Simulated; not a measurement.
# Is this SnTe3 stable against decomposition?

All numbers below come from DFT PBE, scalar-relativistic, plane waves, PAW. Settings: cutoff 420 eV, Γ-centred meshes spaced at most about 0.3 Å⁻¹, and about 0.25 Å⁻¹ or finer for metals (2π included), Gaussian smearing. No spin polarisation.

Formation energies are uncorrected and refer to the elements' standard structures at the same level. The references include grey tin.

These are static total energies at zero pressure. These runs have no spin–orbit coupling, which can matter for Te. The reference form of Te is held partly by dispersion forces, which this level lacks.

The competitors are the elements and 3 reference phases of this chemical system (from databases or known types: Sn3Te, SnTe, SnTe3), relaxed at the same level; other known phases may be missing.

The candidate was reached from: SmY3 type (Pm-3m).

```
CELL_PARAMETERS angstrom
4.88633 0.00000 0.00000
0.00000 4.88633 0.00000
0.00000 0.00000 4.88633
ATOMIC_POSITIONS crystal
Sn 0.00000 0.00000 0.00000
Te 0.00000 0.50000 0.50000
Te 0.50000 0.00000 0.50000
Te 0.50000 0.50000 0.00000
```

The lowest competing mixture at this composition:

```json
{"phase": "Te", "space group": "-", "source": "element", "share of atoms": "0.5000", "ΔE_f (eV/atom)": "0.000"}
{"phase": "SnTe", "space group": "Fm-3m (No. 225)", "source": "Materials Project", "share of atoms": "0.5000", "ΔE_f (eV/atom)": "-0.288"}
```

Q: What are the hull's energy here, the candidate's formation energy and its margin?

A: The hull lies at -0.144 eV/atom, the weighted sum of the last column. The candidate has 0.253 eV/atom, which is 0.40 eV/atom above it. The candidate matches no cell in the subsets of the Crystallography Open Database and the Materials Project at hand. A phase this far over the hull is unlikely to be made. It has the Cu3Au (L1_2) type.
